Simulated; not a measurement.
A run. Input:

Input:
```yaml
crystal:
  lattice:
    - [-3.3386089719, 3.3386089719, 3.0117988652]
    - [3.3386089719, -3.3386089719, 3.0117988652]
    - [3.3386089719, 3.3386089719, -3.0117988652]
  atoms:
    - { symbol: Zr, position: [0.75, 0.25, 0.5] }
    - { symbol: Zr, position: [0.0, 0.0, 0.0] }
    - { symbol: Si, position: [0.25, 0.75, 0.5] }
    - { symbol: Si, position: [0.5, 0.5, 0.0] }
    - { symbol: O, position: [0.1359006789, 0.3196709437, 0.8162297352] }
    - { symbol: O, position: [0.0696709437, 0.7534412085, 0.6837702648] }
    - { symbol: O, position: [0.5034412085, 0.3196709437, 0.1837702648] }
    - { symbol: O, position: [0.0696709437, 0.3859006789, 0.3162297352] }
    - { symbol: O, position: [0.6140993211, 0.9303290563, 0.6837702648] }
    - { symbol: O, position: [0.6803290563, 0.8640993211, 0.1837702648] }
    - { symbol: O, position: [0.2465587915, 0.9303290563, 0.3162297352] }
    - { symbol: O, position: [0.6803290563, 0.4965587915, 0.8162297352] }
kpoints:
  mp_grid: { grid: [5, 5, 5] }
  band_path:
    path:
      - [[0.0, 0.0, 0.0], [0.0, 0.0, 0.5], [-0.5, 0.5, 0.5], [0.0, 0.0, 0.0], [0.4534514676, 0.4534514676, -0.4534514676]]  # Γ-X-M-Γ-Z
      - [[-0.4534514676, 0.5465485324, 0.4534514676], [-0.5, 0.5, 0.5]]  # Z_0-M
      - [[0.0, 0.0, 0.5], [0.25, 0.25, 0.25], [0.0, 0.5, 0.0], [0.0, 0.0, 0.0]]  # X-P-N-Γ
      - [VBM, CBM]
    npoints: 9
basis: { xc_grid: 2 }
hamiltonian:
  xc: pbe
  pseudopotentials: { kind: paw }
magnetization: { noncollinear: true, spin_orbit: true }
scf:
  n_extra_bands: 24
  convergence: { dr2_threshold: 0.0000000001 }
  occupations: { method: gaussian, width: 0.01 }
checkpoint: { write: soc.run }
output: { eigenvalues: true }
```

Output (shortened):

```
Pseudopotential: Zr, paw_fr, valence charge 12
Pseudopotential: Si, paw_fr, valence charge 4
Pseudopotential: O, paw_fr, valence charge 6
Functional definition: PBE
non-collinear run that drives no moment, with spin-orbit …
Crystal: 12 atoms, lattice volume = 134.282 Å³
Basis set: ecut = 420 eV, 2595 PW (Γ), exchange–correlation on 80×80×80 points (8 copies of the dense FFT grid, shifted against one another)
Bands: 104, of which v1, the nominal top of the filled ones, is band 80 counted from 1 (79 counted from 0)
Symmetry: 16 space group operations + 16 with time reversal
k-points: 18 of 125
Projection manifold: j_resolved (fully-relativistic pseudo-atomic orbitals)
SCF iter   1: F=—  HF=-14201.165425 eV  |F-HF|=—  |Δ(HF+E_count)|=         —  Δρ=8.54e-2  dr2=1.15e1  dr2_m=0.00e0 (ungated)  ethr=3.10e-3  |M|=0.00e0 ∫|m|=0.00e0 μB  |m|>n=0.0e0 m-floor=0.0e0 τ_xc=0.0e0  β_m=0.30  ⟨swp⟩=6.0  Hψ=4468  notcnv=0  defer=46
preconditioner: auto → Resta (q_TF=auto, 2.503 Å⁻¹)
spin=Noncollinear: Resta preconditioning applied to the charge; magnetization (m_x, m_y, m_z) channels mix plain (no charge-response kernel on spin).
SCF iter   2: F=—  HF=-14199.059502 eV  |F-HF|=—  |Δ(HF+E_count)|=    2.11e0  Δρ=5.04e-2  dr2=4.28e0  dr2_m=0.00e0 (ungated)  ethr=3.10e-3  |M|=0.00e0 ∫|m|=0.00e0 μB  |m|>n=0.0e0 m-floor=0.0e0 τ_xc=0.0e0  β_m=0.48  ⟨swp⟩=2.0  Hψ=1553  notcnv=0  defer=328
SCF iter   3: F=—  HF=-14198.151205 eV  |F-HF|=—  |Δ(HF+E_count)|=   9.08e-1  Δρ=1.86e-2  dr2=3.95e-1  dr2_m=0.00e0 (ungated)  ethr=3.10e-3  |M|=0.00e0 ∫|m|=0.00e0 μB  |m|>n=0.0e0 m-floor=0.0e0 τ_xc=0.0e0  β_m=0.57  ⟨swp⟩=2.6  Hψ=1474  notcnv=0  defer=330
SCF iter   4: F=—  HF=-14198.149972 eV  |F-HF|=—  |Δ(HF+E_count)|=   1.23e-3  Δρ=5.78e-3  dr2=3.60e-2  dr2_m=0.00e0 (ungated)  ethr=4.94e-4  |M|=0.00e0 ∫|m|=0.00e0 μB  |m|>n=0.0e0 m-floor=0.0e0 τ_xc=0.0e0  β_m=0.78  ⟨swp⟩=2.1  Hψ=1272  notcnv=0  defer=334
SCF iter   5: F=—  HF=-14198.163372 eV  |F-HF|=—  |Δ(HF+E_count)|=   1.34e-2  Δρ=9.59e-4  dr2=1.18e-3  dr2_m=0.00e0 (ungated)  ethr=4.50e-5  |M|=0.00e0 ∫|m|=0.00e0 μB  |m|>n=0.0e0 m-floor=0.0e0 τ_xc=0.0e0  β_m=0.89  ⟨swp⟩=2.1  Hψ=1255  notcnv=0  defer=336
SCF iter   6: F=—  HF=-14198.164977 eV  |F-HF|=—  |Δ(HF+E_count)|=   1.60e-3  Δρ=1.66e-4  dr2=3.21e-5  dr2_m=0.00e0 (ungated)  ethr=1.48e-6  |M|=0.00e0 ∫|m|=0.00e0 μB  |m|>n=0.0e0 m-floor=0.0e0 τ_xc=0.0e0  β_m=0.94  ⟨swp⟩=2.0  Hψ=1425  notcnv=0  defer=336
SCF iter   7: F=—  HF=-14198.164995 eV  |F-HF|=—  |Δ(HF+E_count)|=   1.81e-5  Δρ=2.66e-5  dr2=7.30e-7  dr2_m=0.00e0 (ungated)  ethr=4.01e-8  |M|=0.00e0 ∫|m|=0.00e0 μB  |m|>n=0.0e0 m-floor=0.0e0 τ_xc=0.0e0  β_m=0.97  ⟨swp⟩=2.0  Hψ=1340  notcnv=0  defer=336
SCF iter   8: F=—  HF=-14198.165240 eV  |F-HF|=—  |Δ(HF+E_count)|=   2.45e-4  Δρ=5.18e-6  dr2=3.87e-8  dr2_m=0.00e0 (ungated)  ethr=9.13e-10  |M|=0.00e0 ∫|m|=0.00e0 μB  |m|>n=0.0e0 m-floor=0.0e0 τ_xc=0.0e0  β_m=0.99  ⟨swp⟩=2.0  Hψ=1408  notcnv=0  defer=336
SCF iter  11: F=-14198.165240 eV  HF=-14198.165240 eV  |F-HF|=0.00e0  |Δ(HF+E_count)|=  6.73e-11  Δρ=7.35e-8  dr2=5.51e-12  dr2_m=0.00e0 (ungated)  ethr=1.00e-12  |M|=0.00e0 ∫|m|=0.00e0 μB  |m|>n=0.0e0 m-floor=0.0e0 τ_xc=0.0e0  ⟨swp⟩=9.7  Hψ=3689  notcnv=0
SCF 1 converged in 11 iterations: F = -14198.165240 eV  dr2 = 5.51e-12
NSCF: frozen V_eff on 30 k-points
NSCF: frozen V_eff on 30 k-points
NSCF: frozen V_eff on 30 k-points
NSCF: frozen V_eff on 30 k-points
NSCF: frozen V_eff on 26 k-points
NSCF: frozen V_eff on 3 k-points
NSCF: frozen V_eff on 25 k-points
NSCF: frozen V_eff on 23 k-points
NSCF: frozen V_eff on 12 k-points
NSCF: frozen V_eff on 14 k-points
NSCF: frozen V_eff on 14 k-points
NSCF: frozen V_eff on 7 k-points
NSCF: frozen V_eff on 16 k-points
NSCF: frozen V_eff on 85 k-points
SCF converged after 11 iterations
Magnetization: |M| = 0.0000 μB,  M = (+0.0000, +0.0000, +0.0000) μB
Absolute magnetization: 0.0000 μB (∫|m|)
  site 0: m = (+0.0000, +0.0000, +0.0000) μB, |m| = 0.0000 μB  (R = 0.89 Å)
  site 1: m = (+0.0000, +0.0000, +0.0000) μB, |m| = 0.0000 μB  (R = 0.89 Å)
  site 2: m = (+0.0000, +0.0000, +0.0000) μB, |m| = 0.0000 μB  (R = 0.68 Å)
  site 3: m = (+0.0000, +0.0000, +0.0000) μB, |m| = 0.0000 μB  (R = 0.68 Å)
  site 4: m = (+0.0000, +0.0000, +0.0000) μB, |m| = 0.0000 μB  (R = 0.68 Å)
  site 5: m = (+0.0000, +0.0000, +0.0000) μB, |m| = 0.0000 μB  (R = 0.68 Å)
  site 6: m = (+0.0000, +0.0000, +0.0000) μB, |m| = 0.0000 μB  (R = 0.68 Å)
  site 7: m = (+0.0000, +0.0000, +0.0000) μB, |m| = 0.0000 μB  (R = 0.68 Å)
  site 8: m = (+0.0000, +0.0000, +0.0000) μB, |m| = 0.0000 μB  (R = 0.68 Å)
  site 9: m = (+0.0000, +0.0000, +0.0000) μB, |m| = 0.0000 μB  (R = 0.68 Å)
  site 10: m = (+0.0000, +0.0000, +0.0000) μB, |m| = 0.0000 μB  (R = 0.68 Å)
  site 11: m = (+0.0000, +0.0000, +0.0000) μB, |m| = 0.0000 μB  (R = 0.68 Å)
Free energy (F): -14198.165240 eV
Harris-Foulkes:  -14198.165240 eV  (|F-HF|=0.00e0)
Internal energy: -14198.165240 eV  (E = F + TS)
E sigma→0 (E₀):  -14198.165240 eV
Fermi energy:    10.030537 eV
--- Per-component energies (eV) ---
  E_band       = -291.954428
  E_kinetic    = 2173.207189
  E_local      = -4360.318560  (includes V_loc(G=0)·N_el)
  E_nonlocal   = 582.486928
  E_hartree    = 1501.520848
  E_xc         = -1031.565001
  E_vxc        = -1238.641481  (∫ρ·V_xc dr)
  E_paw        = -8200.470062  (= ΣΔE_a)
  E_vpaw       = -451.750272  (= ΣTr[D̂ρ^β])
  E_aug_tail   = 0.020004  (compensation charges beyond the density's cutoff)
  E_ewald      = -4863.046586
  E_smearing   =  0.000000  (= −TS)
  E_closure    = 0.000000  (closes the sum)
  Σ components = -14198.165240   (vs F -14198.165240, Δ=0.00e0)
  [band-id]    e_kinetic+e_local+e_nonlocal+2·e_hartree+e_vxc+e_vpaw+e_augmentation_tail = -291.954496   (vs E_band -291.954428, Δ=-6.75e-5)
--- Band table (eV; the first three rows and the last of 18) ---
  k-point 0: bands = ["-39.9960", "-39.9960", "-39.9714", "-39.9714", "-19.3406", "-19.3406", "-19.2122", "-19.2122", "-17.6984", "-17.6984", "-17.5868", "-17.5868", "-17.5246", "-17.5246", "-17.4162", "-17.4162", "-11.1227", "-11.1227", "-10.2767", …
  k-point 1: bands = ["-39.9937", "-39.9937", "-39.9738", "-39.9738", "-19.3295", "-19.3295", "-19.2258", "-19.2258", "-17.6845", "-17.6845", "-17.5944", "-17.5944", "-17.5196", "-17.5196", "-17.4316", "-17.4316", "-10.9901", "-10.9901", "-10.2821", …
  k-point 2: bands = ["-39.9875", "-39.9875", "-39.9799", "-39.9799", "-19.2996", "-19.2996", "-19.2600", "-19.2600", "-17.6517", "-17.6517", "-17.6170", "-17.6170", "-17.5010", "-17.5010", "-17.4668", "-17.4668", "-10.6679", "-10.6679", "-10.3765", …
  k-point 17: bands = ["-39.9849", "-39.9849", "-39.9825", "-39.9825", "-19.2882", "-19.2882", "-19.2755", "-19.2755", "-17.6730", "-17.6730", "-17.6081", "-17.6081", "-17.5045", "-17.5045", "-17.4427", "-17.4427", "-10.6845", "-10.6845", "-10.6001", …
```

Cost: about 14 core-minutes (a rough figure) on shared cores.

Space group I4_1/amd. The PBE relaxation kept the symmetry of its start. The run is not spin-polarised.

Potentials: the later of the program's two PAW sets.

The program is a plane-wave DFT code.
